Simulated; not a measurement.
La3In, first-principles data

La₃In:
```cif
data_InLa3
_chemical_formula_sum 'La3 In1'
_space_group_name_H-M_alt 'P 1'
_space_group_IT_number 1
_cell_length_a 5.07767
_cell_length_b 5.07767
_cell_length_c 5.07767
_cell_angle_alpha 90.000
_cell_angle_beta 90.000
_cell_angle_gamma 90.000
loop_
_space_group_symop_operation_xyz
  'x, y, z'
loop_
_atom_site_label
_atom_site_type_symbol
_atom_site_fract_x
_atom_site_fract_y
_atom_site_fract_z
_atom_site_occupancy
La1 La 0.50000 0.50000 0.00000 1
La2 La 0.00000 0.50000 0.50000 1
La3 La 0.50000 0.00000 0.50000 1
In1 In 0.00000 0.00000 0.00000 1
```

Space group Pm-3m (No. 221), Cu3Au type; conventional cell a = b = c = 5.078 Å, α = β = γ = 90.00°.

Method: plane-wave PAW PBE. The cell and atoms are relaxed at this level. Other levels are named where they apply.

**Cell and energy**

| Property | Value |
|---|---|
| Volume per atom | 32.73 Å³ |
| Density | 6.74 g/cm³ |
| Formation energy from the elements (no fitted shifts) | -0.30 eV/atom |

**Electronic structure**

| Item | Result |
|---|---|
| Electronic character | metallic (no gap) |
| Density of states at the Fermi level | 1.9 states/eV per atom (mean over ±0.08 eV) |
| Gap with spin–orbit coupling | none (metallic) |

**Mechanics**

| Quantity | Value |
|---|---|
| Bulk modulus (Birch–Murnaghan fit) | 38.1 GPa |
| Pressure derivative B′ | 4.0 |
| Elastic constants (relaxed ions, GPa) | C11 = 58.8, C12 = 27.8, C44 = 24.5 |
| Mechanical stability | stable (all eigenvalues of C positive) |
| Hill bulk and shear moduli | 38.2 and 20.4 GPa |
| Young's modulus | 51.9 GPa |
| Poisson's ratio | 0.27 |
| Debye temperature from the elastic constants | 180 K |

**Phonons**

| Item | Result |
|---|---|
| Highest zone-centre frequency | 100 cm⁻¹ |
| Zone-centre stability | no imaginary mode at Γ |

**Charges**

| Property | Result |
|---|---|
| Bader charges | La +0.48, In -1.43 e |

The workflow started from a Materials Project entry (that database holds measured and hypothetical structures alike); the Crystallography Open Database files this formula in space group No. 221, but the cells were not matched. Whether it is the stable phase at ambient conditions was not checked. The PBE relaxation kept the symmetry of its start. As this level gives no gap, shear constants depend on the k-mesh and smearing (Fermi–Dirac, 0.1 eV here). As this level gives no gap, phonon frequencies hold no LO–TO term and depend on the k-mesh and smearing (Fermi–Dirac, 0.1 eV here). The references are the lowest solids computed at this level, not always the standard phases. Scalar-relativistic: spin–orbit coupling is off unless named, which matters more the heavier the elements.

Potentials: the later of the program's two PAW sets.
